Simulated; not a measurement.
# SrMg: enthalpy under pressure, worked through

The calculation used an electronic-structure code, DFT r2SCAN, scalar-relativistic, plane waves, PAW. Settings: 500 eV cutoff, 10×10×10 k-mesh, Gaussian smearing of 0.10 eV, no spin polarisation.

Starting point, cell and atoms relaxed:

```
CELL_PARAMETERS angstrom
4.20012 0.00000 0.00000
0.00000 4.20012 0.00000
0.00000 0.00000 4.20012
ATOMIC_POSITIONS crystal
Sr 0.50000 0.50000 0.50000
Mg 0.00000 0.00000 0.00000
```

Cell and atoms were relaxed at each target pressure within the start's symmetry (Pm-3m), at zero temperature; other phases can be more stable under pressure. H = E + PV with P the target; E is the free energy at the smearing used, whose derivative the pressure is, per atom and counted from zero pressure. The mesh named is that at zero pressure; some other pressures ran on another.

```tsv
P (GPa)	V (Å³/atom)	E − E0 (meV)	H − H0 (meV)
0	37.047	0.0	0.0
1	35.391	5.0	225.9
4	31.847	58.2	853.3
12	26.621	303.5	2297.3
25	22.326	781.8	4265.5
50	18.025	1751.2	7376.4
90	14.395	3291.2	11377.6
```

Problem. Thermodynamics gives dH/dP = V along a relaxed path. Integrate V over P by the trapezoid rule and compare with the computed enthalpies.

Solution. With 1 eV/Å³ = 160.22 GPa, each step adds the mean volume times ΔP / 160.22:
```csv
P (GPa),∫V dP (meV),H − H0 (meV),difference (meV)
1,226.1,225.9,0.2
4,855.6,853.3,2.2
12,2315.3,2297.3,17.9
25,4301.0,4265.5,35.6
50,7449.2,7376.4,72.8
90,11496.3,11377.6,118.7
```

V(P) curves upward, so the trapezoid rule runs high; integrating a smooth curve through the same points (P as a polynomial of degree 4 in ln V) puts that excess at about 120.3 meV at 90 GPa, against the 118.7 meV found.

Problem. At 90 GPa, how much of the enthalpy change is stored energy and how much is the PV term?

Solution. E rises by 3291 meV/atom and PV is 90 × 14.395 / 160.22 = 8086 meV/atom, so PV makes 71 % of ΔH. So between rival structures at high pressure a small difference in volume can outweigh the difference in energy: 1 % of this volume is worth 80.9 meV/atom at this pressure.

Problem. What bulk modulus do the lowest pressures give?

Solution. From the pressures that the runs reached, -0.98 GPa (38.960 Å³) and 1.01 GPa (35.391 Å³), B = −ΔP/Δln V = 1.99 / 0.0961 = 21 GPa, a mean over that range.

Run times: 8 of the runs behind this (inputs of 2 atoms) needed 18 to 58 s of wall time each (median 36 s), on one thread of Arm Neoverse V1. Among them: r2SCAN cell relaxation, 18 s. Launch command: `dft run input.yaml --threads 1 --pin off --max-ram 2560MiB --backend cpu --events-out ev --progress --plain --runs-dir out`. The hosts were shared, so the times are rough. The program was a development build.
